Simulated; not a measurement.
Input file for the unnamed code:

Unnamed-code input:
```yaml
crystal:
  lattice:
    - [0.0, 2.5764322268, 2.5764322268]
    - [2.5764322268, 0.0, 2.5764322268]
    - [2.5764322268, 2.5764322268, 0.0]
  atoms:
    - { symbol: Na, position: [0.0, 0.0, 0.0] }
    - { symbol: F, position: [0.75, 0.75, 0.75] }
kpoints:
  mp_grid: { grid: [9, 9, 9] }
basis: { xc_grid: 2 }
hamiltonian:
  xc: pbe
  pseudopotentials: { kind: paw }
scf:
  occupations: { method: gaussian, width: 0.01 }
relax:
  f_tol: 0.01
  max_steps: 60
  cell: { stress_tol: 0.015 }
output: { eigenvalues: true }
```

Output (shortened):

```
Relaxation: its limit of steps is 60 (relax.max_steps)
Pseudopotentials: kind: paw
Pseudopotential: Na, paw, valence charge 9
Pseudopotential: F, paw, valence charge 7
Functional definition: PBE
Crystal: 2 atoms, lattice volume = 34.205 Å³
Basis set: ecut = 420 eV, 645 PW (Γ), exchange–correlation on 50×50×50 points (8 copies of the dense FFT grid, shifted against one another)
Bands: 12, of which v1, the nominal top of the filled ones, is band 8 counted from 1 (7 counted from 0)
Symmetry: 24 space group operations
Space group: F-43m (ITA 216), of the structure as read, at distance tolerance 3.2e-5 Å
k-points: 35 of 729 (time reversal used)
Initial wavefunctions: pseudopotential atomic-orbital guess
Eigensolver: davidson
Functional: x = pbe(κ = 0.804, μ = 0.2195149727645171), c = pbe(β = 0.06672455060314922)
SCF iter   1: F=—  HF=-2297.259549 eV  |F-HF|=—  |Δ(HF+E_count)|=         —  Δρ=5.03e-4  dr2=2.47e-5  ethr=1.77e-3  ⟨swp⟩=6.0  Hψ=2355  notcnv=0
all-band conjugate gradients solve this SCF's bands
preconditioner: auto → none
SCF iter   2: F=—  HF=-2297.259425 eV  |F-HF|=—  |Δ(HF+E_count)|=   1.24e-4  Δρ=2.91e-4  dr2=9.40e-6  ethr=1.55e-7  ⟨swp⟩=3.0  Hψ=1214  notcnv=0
SCF iter   3: F=—  HF=-2297.259453 eV  |F-HF|=—  |Δ(HF+E_count)|=   2.82e-5  Δρ=1.25e-4  dr2=1.52e-6  ethr=5.88e-8  ⟨swp⟩=2.0  Hψ=729  notcnv=0
SCF iter   4: F=—  HF=-2297.259463 eV  |F-HF|=—  |Δ(HF+E_count)|=   1.01e-5  Δρ=6.78e-5  dr2=4.17e-7  ethr=9.48e-9  ⟨swp⟩=2.0  Hψ=688  notcnv=0
iter 5 did not close the SCF: its close was put off for the readings that it lacked (scf_convergence_deferred on its scf_iter line)
SCF iter   5: F=-2297.259465 eV  HF=-2297.259465 eV  |F-HF|=1.42e-7  |Δ(HF+E_count)|=   1.92e-6  Δρ=2.88e-5  dr2=7.51e-8  ethr=2.61e-9  ⟨swp⟩=2.0  Hψ=525  notcnv=0
SCF iter   6: F=-2297.259465 eV  HF=-2297.259465 eV  |F-HF|=3.16e-9  |Δ(HF+E_count)|=   1.98e-7  Δρ=6.95e-6  dr2=4.73e-9  ethr=4.70e-10  ⟨swp⟩=2.2  Hψ=1421  notcnv=0
SCF 1 converged in 6 iterations: F = -2297.259465 eV  dr2 = 4.73e-9
relax step   1: F+E_penalty+E_count = -2297.25946524 eV  Δ(F+E_penalty+E_count) = +0.000e0 eV  max|allowed force component| = 5.031e-17 eV/Å  Δτ_max = 0.0000 Å  P = +0.042 GPa  Ω = 34.205 Å³  (6 SCF iters, dr2 threshold 1.00e-7 eV, accepted)
density extrapolation: transplant  |δρ|_rms = 7.528e-2 e/Å³  SAD shift = 4.743e-4 e/Å³
Crystal: 2 atoms, lattice volume = 34.220 Å³
Initial density: handed on by an earlier stage of this run
Initial wavefunctions: those handed on with the density
iter 1 solved again at ethr=1.70e-9 eV; its pass at ethr=3.10e-3 eV (dr2=2.72e-7 eV) is discarded
SCF iter   1: F=—  HF=-2297.258936 eV  |F-HF|=—  |Δ(HF+E_count)|=         —  Δρ=3.14e-5  dr2=2.91e-7  ethr=1.70e-9  ⟨swp⟩=2.1  Hψ=2996  notcnv=0
preconditioner: auto → none
SCF iter   2: F=—  HF=-2297.259436 eV  |F-HF|=—  |Δ(HF+E_count)|=   4.99e-4  Δρ=1.29e-5  dr2=4.47e-8  ethr=1.70e-9  ⟨swp⟩=2.0  Hψ=703  notcnv=0
SCF iter   3: F=—  HF=-2297.259436 eV  |F-HF|=—  |Δ(HF+E_count)|=   2.20e-9  Δρ=5.10e-6  dr2=5.19e-9  ethr=2.79e-10  ⟨swp⟩=2.0  Hψ=619  notcnv=0
SCF iter   4: F=—  HF=-2297.259436 eV  |F-HF|=—  |Δ(HF+E_count)|=   1.58e-9  Δρ=5.76e-6  dr2=7.03e-9  ethr=2.71e-11  ⟨swp⟩=4.0  Hψ=1225  notcnv=0
SCF iter   5: F=-2297.259436 eV  HF=-2297.259436 eV  |F-HF|=3.27e-11  |Δ(HF+E_count)|=   1.94e-9  Δρ=3.63e-7  dr2=2.13e-11  ethr=2.71e-11  ⟨swp⟩=2.0  Hψ=1371  notcnv=0
SCF 2 converged in 5 iterations: F = -2297.259436 eV  dr2 = 2.13e-11
relax step   2: F+E_penalty+E_count = -2297.25943590 eV  Δ(F+E_penalty+E_count) = +2.934e-5 eV  max|allowed force component| = 3.469e-17 eV/Å  Δτ_max = 0.0000 Å  P = +0.026 GPa  Ω = 34.220 Å³  energy of the carried Pulay correction = -3.246e-5 eV  (5 SCF iters, dr2 threshold 4.33e-9 eV, accepted)
density extrapolation: transplant  |δρ|_rms = 7.526e-2 e/Å³  SAD shift = 7.538e-4 e/Å³
Crystal: 2 atoms, lattice volume = 34.243 Å³
iter 1 solved again at ethr=5.27e-9 eV; its pass at ethr=3.10e-3 eV (dr2=8.43e-7 eV) is discarded
SCF iter   1: F=—  HF=-2297.258887 eV  |F-HF|=—  |Δ(HF+E_count)|=         —  Δρ=5.23e-5  dr2=8.97e-7  ethr=5.27e-9  ⟨swp⟩=2.5  Hψ=3014  notcnv=0
preconditioner: auto → none
SCF iter   2: F=—  HF=-2297.259386 eV  |F-HF|=—  |Δ(HF+E_count)|=   4.99e-4  Δρ=2.39e-5  dr2=1.11e-7  ethr=5.27e-9  ⟨swp⟩=2.0  Hψ=703  notcnv=0
SCF iter   3: F=—  HF=-2297.259386 eV  |F-HF|=—  |Δ(HF+E_count)|=   6.94e-9  Δρ=8.42e-6  dr2=1.84e-8  ethr=6.91e-10  ⟨swp⟩=2.0  Hψ=525  notcnv=0
SCF iter   4: F=—  HF=-2297.259386 eV  |F-HF|=—  |Δ(HF+E_count)|=   1.76e-9  Δρ=5.43e-6  dr2=6.64e-9  ethr=1.15e-10  ⟨swp⟩=2.0  Hψ=527  notcnv=0
SCF iter   5: F=-2297.259386 eV  HF=-2297.259386 eV  |F-HF|=7.64e-11  |Δ(HF+E_count)|=   1.28e-9  Δρ=5.27e-7  dr2=4.92e-11  ethr=1.02e-11  ⟨swp⟩=2.0  Hψ=1366  notcnv=0
SCF 3 converged in 5 iterations: F = -2297.259386 eV  dr2 = 4.92e-11
relax step   3: F+E_penalty+E_count = -2297.25938620 eV  Δ(F+E_penalty+E_count) = +4.970e-5 eV  max|allowed force component| = 3.759e-17 eV/Å  Δτ_max = 0.0000 Å  P = +0.000 GPa  Ω = 34.243 Å³  energy of the carried Pulay correction = -8.405e-5 eV  (5 SCF iters, dr2 threshold 1.63e-9 eV, accepted)
Crystal: 2 atoms, lattice volume = 34.243 Å³
Initial wavefunctions: pseudopotential atomic-orbital guess (no wavefunctions were taken with the density)
iter 1 solved again at ethr=2.06e-8 eV; its pass at ethr=3.10e-3 eV (dr2=3.30e-6 eV) is discarded
SCF iter   1: F=—  HF=-2297.258933 eV  |F-HF|=—  |Δ(HF+E_count)|=         —  Δρ=1.32e-5  dr2=3.41e-8  ethr=2.06e-8  ⟨swp⟩=3.2  Hψ=3702  notcnv=0
preconditioner: auto → none
SCF iter   2: F=—  HF=-2297.259430 eV  |F-HF|=—  |Δ(HF+E_count)|=   4.97e-4  Δρ=1.81e-5  dr2=6.70e-8  ethr=2.13e-10  ⟨swp⟩=3.0  Hψ=803  notcnv=0
SCF iter   3: F=—  HF=-2297.259430 eV  |F-HF|=—  |Δ(HF+E_count)|=   1.26e-8  Δρ=7.08e-6  dr2=8.38e-9  ethr=2.13e-10  ⟨swp⟩=2.0  Hψ=523  notcnv=0
SCF iter   4: F=—  HF=-2297.259430 eV  |F-HF|=—  |Δ(HF+E_count)|=   3.58e-9  Δρ=3.26e-6  dr2=1.56e-9  ethr=5.24e-11  ⟨swp⟩=2.3  Hψ=550  notcnv=0
SCF iter   5: F=—  HF=-2297.259430 eV  |F-HF|=—  |Δ(HF+E_count)|=   2.38e-9  Δρ=9.82e-7  dr2=1.74e-10  ethr=9.76e-12  ⟨swp⟩=3.0  Hψ=665  notcnv=0
SCF iter   6: F=—  HF=-2297.259430 eV  |F-HF|=—  |Δ(HF+E_count)|=  1.17e-10  Δρ=6.17e-7  dr2=7.08e-11  ethr=1.09e-12  ⟨swp⟩=1.0  Hψ=420  notcnv=0
SCF iter   7: F=—  HF=-2297.259430 eV  |F-HF|=—  |Δ(HF+E_count)|=  5.68e-11  Δρ=2.89e-7  dr2=1.54e-11  ethr=1.00e-12  ⟨swp⟩=1.0  Hψ=420  notcnv=0
SCF iter   8: F=-2297.259430 eV  HF=-2297.259430 eV  |F-HF|=4.55e-13  |Δ(HF+E_count)|=  1.64e-11  Δρ=6.13e-8  dr2=6.80e-13  ethr=1.00e-12  ⟨swp⟩=4.0  Hψ=1640  notcnv=0
SCF 4 converged in 8 iterations: F = -2297.259430 eV  dr2 = 6.80e-13
relax step   4: F+E_penalty+E_count = -2297.25943001 eV  Δ(F+E_penalty+E_count) = -4.382e-5 eV  max|allowed force component| = 3.527e-17 eV/Å  Δτ_max = 0.0000 Å  P = +0.005 GPa  Ω = 34.243 Å³  stress off target by 5.13e-3 GPa  SCF on the basis re-selected at this cell (its energy is not comparable with the rows above)  (8 SCF iters)
basis re-selected at this cell: Δ(F+E_penalty+E_count) = -4.382e-5 eV, ΔP = +0.005 GPa vs the last step
the relaxation is at rest under the 24 symmetry operations that the run kept from its start: a minimum is not shown …
SCF converged after 8 iterations
Free energy (F): -2297.259430 eV
Harris-Foulkes:  -2297.259430 eV  (|F-HF|=4.55e-13)
Internal energy: -2297.259430 eV  (E = F + TS)
E sigma→0 (E₀):  -2297.259430 eV
Fermi energy:    1.443396 eV
--- Per-component energies (eV) ---
  E_band       = -268.024248
  E_kinetic    = 328.484783
  E_local      = -1988.832723  (includes V_loc(G=0)·N_el)
  E_nonlocal   = 188.651030
  E_hartree    = 731.519010
  E_xc         = -119.898361
  E_vxc        = -153.756373  (∫ρ·V_xc dr)
  E_paw        = -463.562826  (= ΣΔE_a)
  E_vpaw       = -105.610728  (= ΣTr[D̂ρ^β])
  E_aug_tail   = 0.001763  (compensation charges beyond the density's cutoff)
  E_ewald      = -973.622106
  E_smearing   =  0.000000  (= −TS)
  E_closure    = 0.000000  (closes the sum)
  Σ components = -2297.259430   (vs F -2297.259430, Δ=0.00e0)
  [band-id]    e_kinetic+e_local+e_nonlocal+2·e_hartree+e_vxc+e_vpaw+e_augmentation_tail = -268.024228   (vs E_band -268.024248, Δ=2.01e-5)
--- Forces (eV/Å), atoms counted from 1 ---
  atom   1  Na     0.00000000     0.00000000     0.00000000
  atom   2  F      0.00000000     0.00000000     0.00000000
  max |Σ_I F_I| component: 4.05e-17 eV/Å
--- Stress (GPa, compression-positive) ---
        0.005130       0.000000       0.000000
        0.000000       0.005130       0.000000
        0.000000       0.000000       0.005130
  P = ⅓ Tr σ = 0.0051 GPa (0.051 kbar)
  The stress holds the Pulay correction. Without it, at fixed plane waves, as pw.x and ABINIT print it: P = -0.3468 GPa
  The stress includes an estimate of the error left by incomplete SCF convergence (largest component  0.0000 GPa; it does not cover the PAW one-centre terms).
--- Band table (eV; the first three rows and the last of 35) ---
  k-point 0: bands = ["-48.4136", "-20.3177", "-20.3177", "-20.3177", "-19.9760", "-1.2819", "-1.2819", "-1.2819", "4.1687", "17.4814", "17.4814", "17.4814"]
  k-point 1: bands = ["-48.4132", "-20.4142", "-20.3189", "-20.3189", "-19.8741", "-1.4032", "-1.2867", "-1.2867", "4.4912", "15.9521", "17.1896", "17.1896"]
  k-point 2: bands = ["-48.4121", "-20.5648", "-20.3217", "-20.3217", "-19.7099", "-1.6674", "-1.2982", "-1.2982", "5.3476", "13.7096", "16.4882", "16.4882"]
  k-point 34: bands = ["-48.4089", "-20.8074", "-20.3546", "-20.3407", "-19.3933", "-1.7901", "-1.6655", "-1.4529", "8.9699", "10.6263", "12.5500", "13.6020"]
  band table: 12 of 12 bands, residual norms ≤ 1.0e-3 eV
--- Relaxed structure (3 steps of the walk, 3 accepted, 1 SCFs on fresh bases) ---
  F+E_penalty+E_count = -2297.25943001 eV   max|allowed force component| = 3.527e-17 eV/Å   (the final SCF, on the basis selected at the relaxed cell)
to start a new deck from the relaxed geometry:
  cell:  # Å, volume = 34.2432 Å³
    - [0.0, 2.5773981589114743, 2.5773981589114743]
    - [2.5773981589114743, 0.0, 2.5773981589114743]
    - [2.5773981589114743, 2.5773981589114743, 0.0]
  atoms:
    - { symbol: Na, position: [0.0, 0.0, 0.0] }
    - { symbol: F, position: [0.75, 0.75, 0.75] }
```

Cost: around 7 core-seconds (rough) on shared cores.

The start of the workflow was typed in or built on a structure type; neither database checked (COD, Materials Project) lists it. It is not the phase usual at ambient conditions (space group No. 225). The PBE relaxation kept the symmetry of its start; whether a distortion lowers the energy is not shown.

Potentials: the later of the program's two PAW sets.

The unnamed code is a plane-wave DFT program.
